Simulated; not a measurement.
YB2:
Space group P6/mmm (No. 191); a = b = 3.3006 Å, c = 3.8625 Å, α = β = 90.00°, γ = 120.00°

```csv
atom,site,symmetry,x,y,z
Y,1a,6/mmm,0.0000,0.0000,0.0000
B,2d,-6m2,0.3333,0.6667,0.5000
```

Relaxed with r²SCAN.

Q: Which orbitals make up the states near the Fermi level in r²SCAN (plane waves, PAW)?

A: Within 0.5 eV of the Fermi level: Y 4d 62 %, B 2p 34 %. Projections are on Löwdin-orthogonalised atomic valence shells; empty p or d shells of many metals are not among them.

Q: Tabulate the density of states.

A: States/eV per cell of 3 atoms, in 0.25 eV bins, energy from the Fermi level.

| E (eV) | total | B 2p | Y 4d | B 2s |
|---|---|---|---|---|
| -7.85 | 0.47 | 0.15 | 0.08 | 0.21 |
| -7.60 | 0.30 | 0.10 | 0.04 | 0.14 |
| -7.35 | 0.15 | 0.06 | 0.02 | 0.07 |
| -7.10 | 0.20 | 0.09 | 0.03 | 0.07 |
| -6.85 | 0.35 | 0.16 | 0.06 | 0.11 |
| -6.60 | 0.69 | 0.32 | 0.11 | 0.22 |
| -6.35 | 0.69 | 0.33 | 0.11 | 0.21 |
| -6.10 | 0.67 | 0.34 | 0.10 | 0.20 |
| -5.85 | 0.59 | 0.31 | 0.09 | 0.18 |
| -5.60 | 0.49 | 0.26 | 0.08 | 0.14 |
| -5.35 | 0.44 | 0.23 | 0.07 | 0.12 |
| -5.10 | 0.43 | 0.24 | 0.07 | 0.11 |
| -4.85 | 0.46 | 0.27 | 0.07 | 0.09 |
| -4.60 | 0.51 | 0.31 | 0.08 | 0.09 |
| -4.35 | 0.56 | 0.36 | 0.09 | 0.08 |
| -4.10 | 0.66 | 0.43 | 0.10 | 0.07 |
| -3.85 | 0.88 | 0.60 | 0.13 | 0.08 |
| -3.60 | 0.78 | 0.57 | 0.11 | 0.05 |
| -3.35 | 1.00 | 0.75 | 0.14 | 0.05 |
| -3.10 | 1.29 | 0.95 | 0.19 | 0.06 |
| -2.85 | 1.29 | 0.95 | 0.21 | 0.06 |
| -2.60 | 1.17 | 0.86 | 0.20 | 0.06 |
| -2.35 | 1.51 | 1.07 | 0.32 | 0.05 |
| -2.10 | 2.07 | 1.40 | 0.54 | 0.04 |
| -1.85 | 2.63 | 1.87 | 0.59 | 0.04 |
| -1.60 | 1.74 | 1.22 | 0.42 | 0.03 |
| -1.35 | 1.18 | 0.83 | 0.30 | 0.02 |
| -1.10 | 0.92 | 0.65 | 0.23 | 0.01 |
| -0.85 | 1.62 | 1.02 | 0.53 | 0.01 |
| -0.60 | 1.36 | 0.75 | 0.56 | 0.01 |
| -0.35 | 1.02 | 0.42 | 0.56 | 0.01 |
| -0.10 | 0.90 | 0.32 | 0.55 | 0.01 |
| 0.15 | 0.84 | 0.25 | 0.56 | 0.00 |
| 0.40 | 0.82 | 0.20 | 0.57 | 0.00 |
| 0.65 | 0.68 | 0.17 | 0.48 | 0.00 |
| 0.90 | 0.54 | 0.13 | 0.38 | 0.00 |
| 1.15 | 0.40 | 0.09 | 0.29 | 0.00 |
| 1.40 | 0.27 | 0.06 | 0.20 | 0.00 |
| 1.65 | 0.19 | 0.05 | 0.14 | 0.00 |
| 1.90 | 0.24 | 0.07 | 0.16 | 0.00 |
| 2.15 | 0.40 | 0.12 | 0.26 | 0.00 |
| 2.40 | 0.51 | 0.16 | 0.32 | 0.00 |
| 2.65 | 0.71 | 0.25 | 0.41 | 0.01 |
| 2.90 | 1.08 | 0.39 | 0.59 | 0.04 |
| 3.15 | 1.21 | 0.39 | 0.69 | 0.06 |
| 3.40 | 1.06 | 0.30 | 0.66 | 0.06 |
| 3.65 | 1.06 | 0.27 | 0.69 | 0.06 |
| 3.90 | 1.01 | 0.24 | 0.67 | 0.06 |
| 4.15 | 1.04 | 0.24 | 0.68 | 0.07 |
| 4.40 | 1.12 | 0.26 | 0.72 | 0.07 |
| 4.65 | 1.20 | 0.28 | 0.77 | 0.08 |
| 4.90 | 1.40 | 0.30 | 0.93 | 0.09 |

The workflow started from a Materials Project entry (that database holds measured and hypothetical structures alike); the Crystallography Open Database files this formula in space group No. 191, but the cells were not matched. Whether it is the stable phase at ambient conditions was not checked. The cell was relaxed with r²SCAN under the symmetry of its start; its stability against distortions is not shown here. The run is not spin-polarised. Spin–orbit coupling is left out wherever it is not named.

Potentials: the later of the program's two PAW sets.
